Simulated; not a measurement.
Input file for the program:

Input:
```yaml
crystal:
  lattice:
    - [2.520154664, 0.0, 0.0]
    - [-1.260077332, 2.1825179605, 0.0]
    - [0.0, 0.0, 8.3157255643]
  atoms:
    - { symbol: Cu, position: [0.0, 0.0, 0.0] }
    - { symbol: Cu, position: [0.0, 0.0, 0.5] }
    - { symbol: Cu, position: [0.3333333333, 0.6666666667, 0.25] }
    - { symbol: Cu, position: [0.6666666667, 0.3333333333, 0.75] }
kpoints:
  mp_grid: { grid: [18, 18, 5] }
hamiltonian:
  xc: r2scan
  pseudopotentials: { kind: paw }
scf:
  occupations: { method: gaussian, width: 0.1 }
relax:
  f_tol: 0.01
  max_steps: 60
  cell: { stress_tol: 0.03 }
output: { eigenvalues: true }
```

Output (shortened):

```
Pseudopotential: Cu, paw, valence charge 19
Functional definition: r2SCAN
Crystal: 4 atoms, lattice volume = 45.739 Å³
Basis set: ecut = 500 eV, 1165 PW (Γ), exchange–correlation on 80×80×256 points (64 copies of the dense FFT grid, shifted against one another)
Bands: 46, of which v1, the nominal top of the filled ones, is band 38 counted from 1 (37 counted from 0)
Symmetry: 24 space group operations
Space group: P63/mmc (ITA 194), of the structure as read, at distance tolerance 3.6e-5 Å
k-points: 111 of 1620
SCF 1 converged in 9 iterations: F = -26524.928469 eV  dr2 = 1.62e-8
relax step   1: F+E_penalty+E_count = -26524.92846917 eV  Δ(F+E_penalty+E_count) = +0.000e0 eV  max|allowed force component| = 6.361e-18 eV/Å  Δτ_max = 0.0000 Å  P = +0.183 GPa  Ω = 45.739 Å³  (9 SCF iters, dr2 threshold 1.00e-7 eV, accepted)
Crystal: 4 atoms, lattice volume = 45.760 Å³
SCF 2 converged in 4 iterations: F = -26524.929866 eV  dr2 = 3.54e-7
relax step   2: F+E_penalty+E_count = -26524.92986580 eV  Δ(F+E_penalty+E_count) = -1.397e-3 eV  max|allowed force component| = 2.891e-18 eV/Å  Δτ_max = 0.0000 Å  P = +0.099 GPa  Ω = 45.760 Å³  energy of the carried Pulay correction = -1.136e-5 eV  (4 SCF …
Crystal: 4 atoms, lattice volume = 45.764 Å³
SCF 3 converged in 6 iterations: F = -26524.930971 eV  dr2 = 8.59e-8
relax step   3: F+E_penalty+E_count = -26524.93097052 eV  Δ(F+E_penalty+E_count) = -1.105e-3 eV  max|allowed force component| = 9.252e-18 eV/Å  Δτ_max = 0.0000 Å  P = +0.081 GPa  Ω = 45.764 Å³  energy of the carried Pulay correction = -1.436e-5 eV  (6 SCF …
Crystal: 4 atoms, lattice volume = 45.807 Å³
SCF 4 converged in 8 iterations: F = -26524.930950 eV  dr2 = 1.33e-10
relax step   4: F+E_penalty+E_count = -26524.93094967 eV  Δ(F+E_penalty+E_count) = +2.084e-5 eV  max|allowed force component| = 4.626e-18 eV/Å  Δτ_max = 0.0000 Å  P = -0.071 GPa  Ω = 45.807 Å³  energy of the carried Pulay correction = -3.663e-5 eV  (8 SCF …
Crystal: 4 atoms, lattice volume = 45.787 Å³
SCF 5 converged in 7 iterations: F = -26524.930964 eV  dr2 = 6.47e-9
relax step   5: F+E_penalty+E_count = -26524.93096442 eV  Δ(F+E_penalty+E_count) = -1.474e-5 eV  max|allowed force component| = 1.156e-17 eV/Å  Δτ_max = 0.0000 Å  P = +0.000 GPa  Ω = 45.787 Å³  energy of the carried Pulay correction = -2.627e-5 eV  (7 SCF …
Crystal: 4 atoms, lattice volume = 45.787 Å³
SCF 6 converged in 8 iterations: F = -26524.931000 eV  dr2 = 4.31e-12
relax step   6: F+E_penalty+E_count = -26524.93099975 eV  Δ(F+E_penalty+E_count) = -3.534e-5 eV  max|allowed force component| = 8.674e-18 eV/Å  Δτ_max = 0.0000 Å  P = +0.001 GPa  Ω = 45.787 Å³  stress off target by 4.77e-3 GPa  SCF on the basis re-selected at …
SCF converged after 8 iterations
Free energy (F): -26524.931000 eV
Harris-Foulkes:  -26524.931000 eV  (|F-HF|=3.64e-12)
Internal energy: -26524.922588 eV  (E = F + TS)
E sigma→0 (E₀):  -26524.926794 eV
Entropy (-TS):   -0.008412 eV (-2.103 meV/atom)
Fermi energy:    17.211741 eV
--- Per-component energies (eV) ---
  E_band       = -1499.804136
  E_kinetic    = 1200.100896
  E_local      = -16013.355131  (includes V_loc(G=0)·N_el)
  E_nonlocal   = 1581.531853
  E_hartree    = 7079.961768
  E_xc         = -335.714808
  E_vxc        = -499.471390  (∫ρ·V_xc dr)
  E_paw        = -6712.506387  (= ΣΔE_a)
  E_vpaw       = -1964.497636  (= ΣTr[D̂ρ^β])
  E_aug_tail   = 0.000603  (compensation charges beyond the density's cutoff)
  E_vtau       = 35.963229  (kinetic-family band-sum trace: ∫τ·v_τ [+ j·A + Jᵃ·Aᵃ] dr)
  E_ewald      = -13323.736950
  E_core_change = -1.204432  (= ΣΔE_core)
  E_smearing   = -0.008412  (= −TS)
  E_closure    =  0.000000  (closes the sum)
  Σ components = -26524.931000   (vs F -26524.931000, Δ=0.00e0)
--- Forces (eV/Å), atoms counted from 1 ---
  atom   1  Cu     0.00000000     0.00000000     0.00000000
  atom   2  Cu     0.00000000     0.00000000     0.00000000
  atom   3  Cu     0.00000000     0.00000000     0.00000000
  atom   4  Cu     0.00000000     0.00000000     0.00000000
  max |Σ_I F_I| component: 2.31e-18 eV/Å
--- Stress (GPa, compression-positive) ---
        0.003858       0.000000       0.000000
        0.000000       0.003858       0.000000
        0.000000       0.000000      -0.004772
  P = ⅓ Tr σ = 0.0010 GPa (0.010 kbar)
--- Band table (eV; the first three rows and the last of 111) ---
  k-point 0: bands = ["-99.2754", "-99.2708", "-99.2609", "-99.2563", "-55.1550", "-55.0966", "-55.0886", "-55.0465", "-55.0465", "-55.0412", "-55.0412", "-55.0301", "-55.0301", "-55.0298", "-55.0248", "-55.0248", "7.2615", "9.5223", "9.5282", "11.8155", …
  k-point 1: bands = ["-99.2750", "-99.2714", "-99.2603", "-99.2566", "-55.1520", "-55.1123", "-55.0729", "-55.0461", "-55.0461", "-55.0419", "-55.0419", "-55.0329", "-55.0294", "-55.0294", "-55.0252", "-55.0252", "7.3589", "8.7593", "10.3438", "11.7587", …
  k-point 2: bands = ["-99.2741", "-99.2727", "-99.2589", "-99.2576", "-55.1432", "-55.1295", "-55.0556", "-55.0450", "-55.0450", "-55.0435", "-55.0435", "-55.0418", "-55.0279", "-55.0279", "-55.0263", "-55.0263", "7.6486", "8.1215", "11.0705", "11.5437", …
  k-point 110: bands = ["-99.2588", "-99.2588", "-99.2489", "-99.2489", "-55.1250", "-55.1250", "-55.1192", "-55.1117", "-55.1080", "-55.1080", "-55.0921", "-55.0921", "-55.0683", "-55.0607", "-55.0607", "-55.0607", "12.8812", "12.8812", "12.9511", "13.0007", …
--- Relaxed structure (5 steps of the walk, 5 accepted, 1 SCFs on fresh bases) ---
  F+E_penalty+E_count = -26524.93099975 eV   max|allowed force component| = 8.674e-18 eV/Å   (the final SCF, on the basis selected at the relaxed cell)
  cell:  # Å, volume = 45.7869 Å³
    - [2.5310342770035947, 0.0, 0.0]
    - [-1.2655171385017974, 2.191939981734293, 0.0]
    - [0.0, 0.0, 8.253046647393406]
  atoms:
    - { symbol: Cu, position: [0.0, 0.0, 0.0] }
    - { symbol: Cu, position: [0.0, 0.0, 0.5] }
    - { symbol: Cu, position: [0.3333333333333333, 0.6666666666666667, 0.25] }
    - { symbol: Cu, position: [0.6666666666666667, 0.3333333333333333, 0.75] }
```

Cost: roughly 100 core-seconds on shared cores.

Space group P6_3/mmc (dhcp (α-La type)). The workflow started from a Materials Project entry (that database holds measured and hypothetical structures alike); the Crystallography Open Database copy checked does not list it. It is not the phase usual at ambient conditions (space group No. 225). The r²SCAN relaxation kept the symmetry of its start; whether a distortion lowers the energy is not shown. The run is not spin-polarised.

Potentials: the later of the program's two PAW sets.

The program is a plane-wave DFT code.
